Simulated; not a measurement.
CaSnS3:
```yaml
crystal:
  lattice:
    - [3.32792, 1.92138, 6.13582]
    - [-3.32792, 1.92138, 6.13582]
    - [0.00000, -3.84275, 6.13582]
  atoms:
    - { symbol: Ca, position: [0.35814, 0.35814, 0.35814] }
    - { symbol: Ca, position: [0.64186, 0.64186, 0.64186] }
    - { symbol: Sn, position: [0.15711, 0.15711, 0.15711] }
    - { symbol: Sn, position: [0.84289, 0.84289, 0.84289] }
    - { symbol: S, position: [0.21473, 0.56090, 0.96347] }
    - { symbol: S, position: [0.78527, 0.43910, 0.03653] }
    - { symbol: S, position: [0.96347, 0.21473, 0.56090] }
    - { symbol: S, position: [0.03653, 0.78527, 0.43910] }
    - { symbol: S, position: [0.56090, 0.96347, 0.21473] }
    - { symbol: S, position: [0.43910, 0.03653, 0.78527] }
```

Relaxed with PBEsol. Special points in fractions of this cell's reciprocal vectors: Γ (0.000, 0.000, 0.000); T (0.500, 0.500, 0.500); H2 (0.768, 0.232, 0.500); H0 (0.500, -0.232, 0.232); L (0.500, 0.000, 0.000); S0 (0.366, -0.366, 0.000); S2 (0.634, 0.000, 0.366); F (0.500, 0.000, 0.500).

Question: List the band energies nearest the valence-band maximum at these points for PBEsol in a plane-wave PAW code.

Answer: In eV from the valence-band maximum; about four levels below and three above (degenerate sets whole), none deeper than 8.9 eV; points with the same levels are listed once.

```json
[
 {"k": "Γ", "below": "-0.40 -0.40 -0.32 -0.19 -0.19", "above": "1.74 2.52 4.25"},
 {"k": "T", "below": "-0.43 -0.43 -0.06 -0.06", "above": "1.72 2.57 4.35 4.35"},
 {"k": "H2", "below": "-0.52 -0.45 -0.35 -0.20", "above": "1.89 2.14 4.12"},
 {"k": "L", "below": "-0.45 -0.41 -0.31 -0.14", "above": "1.98 2.33 4.01 4.01"},
 {"k": "S0", "below": "-0.49 -0.41 -0.26 -0.25", "above": "1.87 2.16 4.02"},
 {"k": "F", "below": "-0.71 -0.71 -0.54 -0.35 -0.25", "above": "1.99 2.12 4.25"}
]
```

Space group R-3. The first step of the workflow began from a Materials Project structure, measured or hypothetical; the Crystallography Open Database copy checked does not list it. Its standing as an ambient phase is unchecked. The cell was relaxed with PBEsol under the symmetry of its start; of distortions, only those at the zone centre were tested. Spin–orbit coupling is left out wherever it is not named.

Potentials: the later of the program's two PAW sets.
